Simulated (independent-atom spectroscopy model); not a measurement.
Calculated for a thin film: kinematic factor at the mean atomic weight, Rutherford cross section in the laboratory frame with L'Ecuyer screening, area = atoms × cross section. Energy loss, isotope splitting and nuclear resonances are left out, resolution is ideal, and atoms about as light as the ion give no peak. Conditions: 1 MeV ⁴He ions, scattering angle 170°.

Question: Which composition gives this spectrum?

```
energy (keV)  relative intensity
         905                33.3
         924               100.0
```

In this model the signal per atom, relative to the largest, is 0.665 for the peak at 905, 1.00 for the peak at 924.

A. TbHg₂
B. TbHg₃
C. Tb₂Hg
D. TbHg

Answer: A. Assignments: 905 Tb, 924 Hg. Intensity over signal per atom gives Tb 33.3/0.665 ≈ 50, Hg 100.0/1.00 ≈ 100, in the ratio 1 : 2.
